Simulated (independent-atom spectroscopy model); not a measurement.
**X-ray reflectivity of Nb / Sn / SiC**

Model calculation of the specular X-ray reflectivity by Parratt recursion with Névot-Croce roughness and Henke factors; no beam divergence or background; θ is the grazing angle of incidence, not 2θ. Photon energy 17479.3 eV; layers from the top.

```
layer  density (g/cm³)  thickness (nm)  roughness of its top (nm)
   Nb             7.64            1.83                       0.61
   Sn             7.14            2.67                       0.38
  SiC             3.21       substrate                       0.74
```

```
θ (°)  log₁₀ R
  0.1    -0.02
 0.15    -0.57
  0.2    -1.02
 0.25    -1.43
  0.3    -1.86
 0.35    -2.33
  0.4    -2.86
 0.45    -3.37
  0.5    -3.65
 0.55    -3.70
  0.6    -3.76
 0.65    -3.89
  0.7    -4.10
 0.75    -4.39
  0.8    -4.75
 0.85    -5.16
  0.9    -5.58
 0.95    -5.89
    1    -6.07
 1.05    -6.22
  1.1    -6.42
 1.15    -6.68
  1.2    -6.98
 1.25    -7.28
  1.3    -7.49
 1.35    -7.62
  1.4    -7.71
 1.45    -7.83
  1.5    -7.97
 1.55    -8.15
  1.6    -8.35
 1.65    -8.57
  1.7    -8.81
```

The reflectivity stays below one half from 0.15° on. Away from its ends the grid shows no minima deeper than 0.02 in log₁₀ R, and log₁₀ R is -8.8 at 1.7°.
